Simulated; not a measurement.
## Data sheet: Yb (DFT)

Yb:
```
Yb
1.0
    0.00000     2.45752     2.45752
    2.45752     0.00000     2.45752
    2.45752     2.45752     0.00000
Yb
1
Cartesian
  0.00000   0.00000   0.00000
```

Space group Fm-3m (No. 225), fcc (Cu type); conventional cell a = b = c = 4.915 Å, α = β = γ = 90.00°.

Method: DFT-LDA with PAW potentials. The cell and atoms are relaxed at this level. Other levels are named where they apply.

Cell and energy:

```
Item                 Result
---------------  ----------
Volume per atom    29.68 Å³
Density          9.68 g/cm³
```

Electronic structure:

```
Property                                                                   Result
------------------------------------  -------------------------------------------
Electronic character                                            metallic (no gap)
Density of states at the Fermi level  1.1 states/eV per atom (mean over ±0.08 eV)
```

Magnetism:

```
Item                                              Result
--------------  ----------------------------------------
Magnetic order  non-magnetic (starting moments vanished)
```

Its a of 4.915 Å lies far below the measured 5.49 Å. The 4f shell is nearly full (13.8 electrons), as in ordinary divalent ytterbium, so a change of valence doesn't explain the small cell.

Symmetry was held in the LDA relaxation. The workflow began spin-polarised and lost its moments. The volume lies over 15 % below that of the usual cell of this phase: another minimum, or an error of the functional. The 4f shell is in the valence. No Hubbard U is applied. Spin–orbit coupling is left out wherever it is not named.

Potentials: the later of the program's two PAW sets.
